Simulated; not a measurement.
# How much do the gradients of Zr3Cd2 depend on the method?

Cell: a COD entry, whose atoms a relaxation with PBE at fixed cell left in place.

```xyz
5
Lattice="5.3000 0.0000 0.0000 0.0000 6.5200 0.0000 0.0000 0.0000 7.8600" Properties=species:S:1:pos:R:3 pbc="T T T"
Zr    0.0000    0.0000    3.9300
Zr    2.6500    0.0000    0.0000
Zr    0.0000    0.0000    0.0000
Cd    2.6500    3.2600    3.9300
Cd    2.6500    0.0000    3.9300
```

Atom numbers follow the list; atoms alike are taken as one site, whose name carries the number of the first.

First run. All values are calculated (DFT, PBE, plane waves and PAW, scalar-relativistic, 420 eV cutoff, Γ-centred 6×5×4 k-points, Fermi–Dirac smearing 0.05 eV), not measured.

```tsv
site	atom	V_zz (10²¹ V/m²)	η
Zr1	1	15.95	0.63
Zr2	2	12.53	0.87
Zr3	3	11.82	0.09
Cd4	4	-8.56	0.14
Cd5	5	3.07	0.13
```

Second run. The same atoms and settings, except that the functional is r2SCAN and the cutoff is 500 eV.

Task: Given the first result, estimate the second.

Result: 

```csv
site,atom,V_zz,η,change of V_zz
Zr1,1,17.69,0.45,+1.74
Zr2,2,12.09,0.52,-0.44
Zr3,3,11.88,0.68,+0.06
Cd4,4,-9.97,0.13,-1.41
Cd5,5,4.61,0.92,+1.54
```

The largest change of V_zz is on Zr1, from 15.95 to 17.69. The whole tensor moves most on Zr3, by 3.50 along its most changed direction. In per cent, |V_zz| changes by -3 to +11 on Zr, +17 to +50 on Cd (all sites that start above 2). Where |V_zz| stays above 0.1, η moves most on Cd5, from 0.13 to 0.92.

The run finds no gap above 0.1 eV (a metal, or nearly one), so the gradients can move by 10 % or more with the k-mesh. Without spin–orbit coupling (the program notes it for Cd and Zr) the gradients can shift by some per cent, and by up to a factor of two, as the program warns.
For the first run: At this cell the principal stresses reach 7 GPa in size with PBE, which can matter for small gradients.
For the second run: At this cell the principal stresses reach 8 GPa in size with r2SCAN, which can matter for small gradients.

Run times: of two timed runs behind this (inputs of 5 atoms), the shorter took 38 s of wall time and the longer 82 s, on one thread of Arm Neoverse V1. Launch command: `dft run input.yaml --threads 1 --pin off --max-ram 3072MiB --backend cpu --events-out ev --progress --plain --runs-dir out`. The hosts were shared, and the program was a development build.
